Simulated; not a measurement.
Input:

Input:
```yaml
crystal:
  lattice:
    - [9.5138647791, 0.0, 0.0]
    - [-4.7569323895, 8.2392485869, 0.0]
    - [0.0, 0.0, 3.3473127149]
  atoms:
    - { symbol: Rb, position: [0.0, 0.0, 0.5] }
    - { symbol: Nb, position: [0.3727984253, 0.8862039641, 0.7491074719] }
    - { symbol: Nb, position: [0.6272015747, 0.1137960359, 0.2508925281] }
    - { symbol: Nb, position: [0.1137960359, 0.4865944612, 0.7491074719] }
    - { symbol: Nb, position: [0.8862039641, 0.5134055388, 0.2508925281] }
    - { symbol: Nb, position: [0.5134055388, 0.6272015747, 0.7491074719] }
    - { symbol: Nb, position: [0.4865944612, 0.3727984253, 0.2508925281] }
    - { symbol: S, position: [0.6666666667, 0.3333333333, 0.7508474942] }
    - { symbol: S, position: [0.3333333333, 0.6666666667, 0.2491525058] }
    - { symbol: S, position: [0.0586158152, 0.7118244554, 0.7525380083] }
    - { symbol: S, position: [0.9413841848, 0.2881755445, 0.2474619917] }
    - { symbol: S, position: [0.2881755445, 0.3467913597, 0.7525380083] }
    - { symbol: S, position: [0.7118244554, 0.6532086403, 0.2474619917] }
    - { symbol: S, position: [0.6532086403, 0.9413841848, 0.7525380083] }
    - { symbol: S, position: [0.3467913597, 0.0586158152, 0.2474619917] }
kpoints:
  mp_grid: { grid: [5, 5, 12] }
  band_path:
    path:
      - [[0.0, 0.0, 0.0], [0.5, 0.0, 0.0], [0.3333333333, 0.3333333333, 0.0], [0.0, 0.0, 0.0], [0.0, 0.0, 0.5], [0.5, 0.0, 0.5], [0.3333333333, 0.3333333333, 0.5], [0.0, 0.0, 0.5]]  # Γ-M-K-Γ-A-L-H-A
      - [[0.5, 0.0, 0.5], [0.5, 0.0, 0.0]]  # L-M
      - [[0.3333333333, 0.3333333333, 0.5], [0.3333333333, 0.3333333333, 0.0], [0.3333333333, 0.3333333333, -0.5]]  # H-K-H_2
    npoints: 6
basis: { xc_grid: 2 }
hamiltonian:
  xc: lda
  pseudopotentials: { kind: paw }
scf:
  n_extra_bands: 30
  convergence: { dr2_threshold: 0.0000000001 }
  occupations: { method: gaussian, width: 0.05 }
checkpoint: { write: metal.run }
output:
  forces: true
  stress: true
  eigenvalues: true
  cutoff_correction: 700 eV
  dos:
    e_range: [-15.0, 12.0]
    de: 0.05
    nscf_kmesh: { grid: [8, 8, 19] }
    projected: { site_lists: { cell: [Nb, Rb, S] } }
```

Output (shortened):

```
Pseudopotential: Rb, paw, valence charge 9
Pseudopotential: Nb, paw, valence charge 13
Pseudopotential: S, paw, valence charge 6
Functional definition: SPW92
Crystal: 15 atoms, lattice volume = 262.386 Å³
Basis set: ecut = 420 eV, 5171 PW (Γ), exchange–correlation on 128×128×48 points (8 copies of the dense FFT grid, shifted against one another)
Bands: 98, of which v1, the nominal top of the filled ones, is band 68 counted from 1 (67 counted from 0)
Symmetry: 6 space group operations
Space group: P-3 (ITA 147), of the structure as read, at distance tolerance 6.4e-5 Å
k-points: 55 of 300
SCF iter   1: F=—  HF=-36802.419140 eV  |F-HF|=—  |Δ(HF+E_count)|=         —  Δρ=1.00e-2  dr2=4.73e-1  ethr=1.77e-3  ⟨swp⟩=5.9  Hψ=23375  notcnv=0  defer=216
preconditioner: auto → Kerker (q_TF=auto, 2.442 Å⁻¹)
SCF iter   2: F=—  HF=-36802.364255 eV  |F-HF|=—  |Δ(HF+E_count)|=   5.49e-2  Δρ=5.72e-3  dr2=1.95e-1  ethr=3.51e-4  ⟨swp⟩=1.4  Hψ=6259  notcnv=0  defer=640
SCF iter   3: F=—  HF=-36802.331122 eV  |F-HF|=—  |Δ(HF+E_count)|=   3.31e-2  Δρ=8.66e-4  dr2=1.29e-2  ethr=1.44e-4  ⟨swp⟩=2.0  Hψ=5838  notcnv=0  defer=1022
SCF iter   4: F=—  HF=-36802.328456 eV  |F-HF|=—  |Δ(HF+E_count)|=   2.67e-3  Δρ=3.74e-4  dr2=3.21e-3  ethr=9.56e-6  ⟨swp⟩=2.0  Hψ=5265  notcnv=0  defer=1022
SCF iter   5: F=—  HF=-36802.327549 eV  |F-HF|=—  |Δ(HF+E_count)|=   9.07e-4  Δρ=1.82e-4  dr2=4.41e-4  ethr=2.38e-6  ⟨swp⟩=2.0  Hψ=5482  notcnv=0  defer=1022
SCF iter   6: F=—  HF=-36802.327383 eV  |F-HF|=—  |Δ(HF+E_count)|=   1.66e-4  Δρ=6.65e-5  dr2=3.74e-5  ethr=3.27e-7  ⟨swp⟩=2.0  Hψ=5900  notcnv=0  defer=1022
SCF iter   7: F=—  HF=-36802.327369 eV  |F-HF|=—  |Δ(HF+E_count)|=   1.32e-5  Δρ=2.20e-5  dr2=3.65e-6  ethr=2.77e-8  ⟨swp⟩=2.0  Hψ=6361  notcnv=0  defer=1022
SCF iter   8: F=—  HF=-36802.327769 eV  |F-HF|=—  |Δ(HF+E_count)|=   3.99e-4  Δρ=5.52e-6  dr2=1.32e-7  ethr=2.70e-9  ⟨swp⟩=2.0  Hψ=7686  notcnv=0  defer=1386
SCF iter  11: F=-36802.327769 eV  HF=-36802.327769 eV  |F-HF|=7.28e-12  |Δ(HF+E_count)|=  7.28e-12  Δρ=8.29e-8  dr2=2.63e-11  ethr=1.00e-12  ⟨swp⟩=12.4  Hψ=28302  notcnv=0
SCF 1 converged in 11 iterations: F = -36802.327769 eV  dr2 = 2.63e-11
NSCF: frozen V_eff on 63 k-points
NSCF: frozen V_eff on 210 k-points
SCF converged after 11 iterations
Free energy (F): -36802.327769 eV
Harris-Foulkes:  -36802.327769 eV  (|F-HF|=7.28e-12)
Internal energy: -36802.324529 eV  (E = F + TS)
E sigma→0 (E₀):  -36802.326149 eV
Entropy (-TS):   -0.003240 eV (-0.216 meV/atom)
Estimated correction to a cutoff of 700 eV: -0.007769 eV
Fermi energy:    13.136936 eV
--- Per-component energies (eV) ---
  E_band       = -606.936849
  E_kinetic    = 3458.284438
  E_local      = -8476.419703  (includes V_loc(G=0)·N_el)
  E_nonlocal   = 1156.917623
  E_hartree    = 3070.487598
  E_xc         = -1963.174243
  E_vxc        = -2137.098252  (∫ρ·V_xc dr)
  E_paw        = -24866.019359  (= ΣΔE_a)
  E_vpaw       = -749.596216  (= ΣTr[D̂ρ^β])
  E_aug_tail   = 0.000046  (compensation charges beyond the density's cutoff)
  E_ewald      = -9186.451935
  E_core_change = 4.051006  (= ΣΔE_core)
  E_smearing   = -0.003240  (= −TS)
  E_closure    = 0.000000  (closes the sum)
  Σ components = -36802.327769   (vs F -36802.327769, Δ=0.00e0)
  [band-id]    e_kinetic+e_local+e_nonlocal+2·e_hartree+e_vxc+e_vpaw+e_augmentation_tail = -606.936867   (vs E_band -606.936849, Δ=-1.77e-5)
--- Forces (eV/Å), atoms counted from 1 ---
  atom   1  Rb     0.00000000     0.00000000     0.00000000
  atom   2  Nb    -0.00133036     0.00026768    -0.00001713
  atom   3  Nb     0.00133036    -0.00026768     0.00001713
  atom   4  Nb     0.00043336    -0.00128597    -0.00001713
  atom   5  Nb    -0.00043336     0.00128597     0.00001713
  atom   6  Nb     0.00089700     0.00101828    -0.00001713
  atom   7  Nb    -0.00089700    -0.00101828     0.00001713
  atom   8  S      0.00000000     0.00000000    -0.00009020
  atom   9  S      0.00000000     0.00000000     0.00009020
  atom  10  S     -0.00109070     0.00065716    -0.00007851
  atom  11  S      0.00109070    -0.00065716     0.00007851
  atom  12  S     -0.00002377    -0.00127316    -0.00007851
  atom  13  S      0.00002377     0.00127316     0.00007851
  atom  14  S      0.00111447     0.00061600    -0.00007851
  atom  15  S     -0.00111447    -0.00061600     0.00007851
  max |Σ_I F_I| component: 4.66e-18 eV/Å
--- Stress (GPa, compression-positive) ---
        0.011341       0.000000       0.000000
        0.000000       0.011341       0.000000
        0.000000       0.000000       0.000843
  P = ⅓ Tr σ = 0.0078 GPa (0.078 kbar)
--- Band table (eV; the first three rows and the last of 55) ---
  k-point 0: bands = ["-41.9553", "-41.9404", "-41.9404", "-41.8390", "-41.8247", "-41.8247", "-18.4943", "-18.4398", "-18.4398", "-18.3521", "-18.2213", "-18.2213", "-18.1329", "-18.1095", "-18.1095", "-18.0756", "-18.0353", "-18.0353", "-17.8652", …
  k-point 1: bands = ["-41.9521", "-41.9372", "-41.9372", "-41.8397", "-41.8255", "-41.8255", "-18.4895", "-18.4367", "-18.4367", "-18.3485", "-18.2172", "-18.2172", "-18.1585", "-18.1368", "-18.1368", "-18.0786", "-18.0360", "-18.0360", "-17.8781", …
  k-point 2: bands = ["-41.9430", "-41.9282", "-41.9282", "-41.8421", "-41.8280", "-41.8280", "-18.4781", "-18.4303", "-18.4303", "-18.3437", "-18.2243", "-18.2243", "-18.2160", "-18.1847", "-18.1847", "-18.0919", "-18.0394", "-18.0394", "-17.9054", …
  k-point 54: bands = ["-41.9466", "-41.9436", "-41.9372", "-41.8336", "-41.8307", "-41.8255", "-18.4851", "-18.4778", "-18.4420", "-18.2729", "-18.2407", "-18.2004", "-18.1513", "-18.1480", "-18.1395", "-18.0689", "-18.0617", "-18.0429", "-17.8697", …
```

Cost: around 8 core-minutes (rough) on shared cores.

The workflow started from a Materials Project entry (that database holds measured and hypothetical structures alike); the Crystallography Open Database copy checked does not list it. Whether it is the stable phase at ambient conditions was not checked. The LDA relaxation kept the symmetry of its start; its stability against distortions is not shown here. The run is not spin-polarised. With an odd number of electrons in the cell and no spin polarisation, the count alone makes it a metal. Spin–orbit coupling is left out wherever it is not named.

Potentials: the later of the program's two PAW sets.

The program is a plane-wave DFT code.
